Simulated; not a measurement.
# Profile along the Mg–Se line in MgSe (wurtzite)

MgSe (wurtzite)

```xyz
4
Lattice="4.2219 0.0000 0.0000 -2.1109 3.6563 0.0000 0.0000 0.0000 6.8147" Properties=species:S:1:pos:R:3 pbc="T T T"
Mg     2.1109     1.2188     3.3950
Mg     0.0000     2.4375     6.8024
Se     2.1109     1.2188     5.9752
Se     0.0000     2.4375     2.5679
```

Fields along a shortest Mg–Se line of a (1 -1 0 0) plane (2.58 Å), from Mg to Se, interpolated on the slice's grid (step about 0.3 Å). Calculation: r2SCAN (plane waves to 500 eV, PAW, scalar-relativistic). k mesh 9×9×5. Near the nuclei the fields are pseudised (PAW); where an atom keeps semicore shells as valence, they peak there. MgSe was relaxed with its symmetry unable to fall. This structure of MgSe comes from the Materials Project and wasn't matched to a measured cell, so whether it has been observed is unchecked; the measured ambient cells at hand have space group No. 225.

```
distance from Mg (Å)  valence electron density (e/Å³)  electron localisation function  density of the highest valence band (e/Å³)  density of the lowest conduction band (e/Å³)
--------------------  -------------------------------  ------------------------------  ------------------------------------------  --------------------------------------------
0.00                                            31.34                               x                                       0.000                                         0.001
0.26                                            19.61                               x                                       0.001                                         0.002
0.52                                             3.61                            0.40                                       0.006                                         0.006
0.77                                             0.39                            0.09                                       0.019                                         0.013
1.03                                             0.20                            0.32                                       0.040                                         0.015
1.29                                             0.36                            0.81                                       0.072                                         0.011
1.55                                             0.58                            0.86                                       0.119                                         0.012
1.81                                             1.25                            0.82                                       0.169                                         0.029
2.06                                             5.30                            0.60                                       0.163                                         0.050
2.32                                            24.69                               x                                       0.069                                         0.051
2.58                                            45.28                               x                                       0.000                                         0.044
```

x: too close to a nucleus for the ELF to mean much. Band densities are of whole bands, smooth part only.

Density on the Mg–Se line (2.58 Å) at its density minimum, 1.0 Å from Mg: 0.19 e/Å³. ELF at that point: 0.2. ELF maximum in the middle third of the Mg–Se line: 0.86, 1.5 Å from Mg.
